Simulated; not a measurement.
EuHg in the CsCl-type structure

Level of theory: DFT, r²SCAN, scalar-relativistic, collinear spin; plane waves to 500 eV with PAW datasets, Γ-centred 10×10×10 mesh, 0.05 eV Gaussian smearing; PAW files: the program's generated set soft_2.

```
Eu Hg
1.0
     3.86368    0.00000    0.00000
     0.00000    3.86368    0.00000
     0.00000    0.00000    3.86368
Eu Hg
1 1
Direct
  0.00000 0.00000 0.00000
  0.50000 0.50000 0.50000
```

The compound is reported in the structure type of the start.

The geometry is fixed. Moments are started on Eu in several ways. q is the propagation vector of an order in a doubled cell, in units of this cell's reciprocal vectors; doubled cells take an equivalent mesh or are counted from a ferromagnetic run in the same cell, unless said otherwise. Energies count from the first row, the state in which the cell was relaxed.

The starts:
- ferromagnetic
- no spin polarisation
- antiparallel, q = (0, 0, 1/2)
- antiparallel, q = (0, 1/2, 1/2)
- antiparallel, q = (1/2, 1/2, 1/2)

Q: Which start ends lowest?

A: Lowest: antiparallel, q = (0, 1/2, 1/2).

```json
{"start": "ferromagnetic", "largest typed moment (μB)": "7.56*", "ΔE (meV/atom)": "0.0", "gap on the mesh (eV)": "metal", "P (GPa)": "0.0", "final spin moments (μB)": "Eu 6.87"}
{"start": "no spin polarisation", "largest typed moment (μB)": "0.00", "ΔE (meV/atom)": "3785.3", "gap on the mesh (eV)": "metal", "P (GPa)": "-3.0", "final spin moments (μB)": "none"}
{"start": "antiparallel, q = (0, 0, 1/2)", "largest typed moment (μB)": "7.00", "ΔE (meV/atom)": "-3.1", "gap on the mesh (eV)": "metal", "P (GPa)": "0.0", "final spin moments (μB)": "Eu 6.89, -6.89"}
{"start": "antiparallel, q = (0, 1/2, 1/2)", "largest typed moment (μB)": "7.00", "ΔE (meV/atom)": "-18.9", "gap on the mesh (eV)": "metal", "P (GPa)": "-0.2", "final spin moments (μB)": "Eu 6.93, -6.93"}
{"start": "antiparallel, q = (1/2, 1/2, 1/2)", "largest typed moment (μB)": "7.00", "ΔE (meV/atom)": "3.0", "gap on the mesh (eV)": "metal", "P (GPa)": "0.1", "final spin moments (μB)": "Eu 6.87, -6.87"}
```

A star marks runs that didn't start from the typed moments alone: the program put its own moment for the open shell in their place.

The program noted a lower state or an instability beside: antiparallel, q = (0, 0, 1/2); antiparallel, q = (1/2, 1/2, 1/2). The lower rows of the table may be what it saw.

The row without spin polarisation prices the pairing of the open shell's electrons, not a magnetic ordering energy.

Only orders that fit these small cells were tried, so the real crystal's order may be another.

Without a U the 4f levels of Eu lie too near the Fermi level, so their share of the states there, and what hangs on it, is overstated. Spin–orbit coupling is left out. The run wasn't fully tested for a lower electronic state. Site moments are of spin, integrated over atomic spheres.

Time and hardware: 7 of the runs behind this (inputs of 2 to 4 atoms) took 19 s to 6.2 min of wall time each (median 51 s), on 2 threads of Arm Neoverse V2. Launch command: `dft run input.yaml --threads 2 --pin off --max-ram 2662MiB --backend cpu --events-out ev --progress --plain --runs-dir out`. The hosts were shared, and the program was a development build.
